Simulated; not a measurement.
Formation energy of KAcSe2 (NaFeO2-type structure)

Computed with an electronic-structure code (plane waves, PAW, 600 eV cutoff): PBEsol, scalar-relativistic, no spin polarisation, 6×6×6 k-mesh, Gaussian smearing of 0.05 eV; PAW files: the program's generated set soft_2.

The start was a prototype's sites filled with these elements, not a measured cell.

It takes space group R-3m (No. 166, trigonal). The conventional cell has a = 4.523 Å, b = 4.523 Å, c = 22.704 Å, α = 90.00°, β = 90.00°, γ = 120.00°. Around K (site symmetry -3m) lie 6 Se at 3.36 Å. Around Ac (site symmetry -3m) lie 6 Se at 3.10 Å. Se (site symmetry 3m) is surrounded by 3 Ac at 3.10 Å and 3 K at 3.36 Å. (Neighbours are counted to 15 % beyond the shortest distance.)

The elements were computed in their standard states with the same datasets, cutoff and functional (metals past bismuth relaxed, though not below 94.5 % of their measured volumes, the rest of the way estimated from pressure and bulk modulus). Total energies depend on the potentials used, so only differences within one code and one set of settings carry meaning.

Energy of the relaxed cell (4 atoms, smearing extrapolated to zero): -28229.942 eV. Elements, in eV/atom: K -1516.026, Ac -15858.377, Se -5424.208.

What is the formation energy?

[-28229.942 − (1 × -1516.026 + 1 × -15858.377 + 2 × -5424.208)] / 4 = -1.78 eV/atom, or -172 kJ per mole of atoms.

The value is for 0 K, without zero-point energy. Uncorrected semilocal values for oxides, chalcogenides and halides often miss by tenths of an eV an atom. A negative value shows stability against the elements alone, not against other compounds or structures.

Formal charges K⁺, Ac³⁺, Se²⁻ balance and leave closed shells on every ion, so a band insulator is expected, and the gap is 2.38 eV.

Semilocal functionals underestimate band gaps, commonly by a third or more. Spin–orbit coupling, which matters for such heavy elements, is left out.

Wall-clock times with 4 atoms in the input, where recorded: PBEsol fixed-volume relaxation (4 runs), 19 to 22 s each; PBEsol single point, 25 s. They ran on 4 threads of Arm Neoverse V1. Launch command: `dft run input.yaml --threads 4 --pin off --max-ram 4096MiB --backend cpu --events-out ev --progress --plain --runs-dir out`. The times give a sense of scale, and aren't a controlled comparison. The hosts were shared, and the program was a development build.
